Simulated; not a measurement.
CaZn2P2 in space group P-3m1 (No. 164; Zn on 2d, P on 2d, Ca on 1a) at seven volumes, the unnamed program at the PBE level (PAW), shape and atoms relaxed at each. One pressure is withheld.

```json
[
 {"V (Å³/atom)": "17.605", "P (GPa)": "7.74", "gap on the k-mesh (eV)": "0.78"},
 {"V (Å³/atom)": "18.185", "P (GPa)": "4.75", "gap on the k-mesh (eV)": "0.81"},
 {"V (Å³/atom)": "18.766", "P (GPa)": "2.19", "gap on the k-mesh (eV)": "0.84"},
 {"V (Å³/atom)": "19.346", "P (GPa)": "0.00", "gap on the k-mesh (eV)": "0.87"},
 {"V (Å³/atom)": "19.926", "P (GPa)": "-1.87", "gap on the k-mesh (eV)": "0.90"},
 {"V (Å³/atom)": "20.507", "P (GPa)": "?", "gap on the k-mesh (eV)": "0.86"},
 {"V (Å³/atom)": "21.087", "P (GPa)": "-4.84", "gap on the k-mesh (eV)": "0.79"}
]
```

Question: Fit the shown pressures and predict the withheld one.

Answer: P = (3/2)B₀(x^(7/2) − x^(5/2))[1 + (3/4)(B′ − 4)(x − 1)] with x = (V₀/V)^(2/3). Least squares on the six rows gives V₀ = 19.347 Å³/atom, B₀ = 67.3 GPa, B′ = 4.19. At V = 20.507, x = 0.9619 and P = -3.47 GPa. The run itself gave -3.47 GPa.

The workflow started from an entry of the Crystallography Open Database (COD). Whether it is the stable phase at ambient conditions was not checked. Symmetry was held in the PBE relaxation; whether a distortion lowers the energy is not shown.

Potentials: the later of the program's two PAW sets.
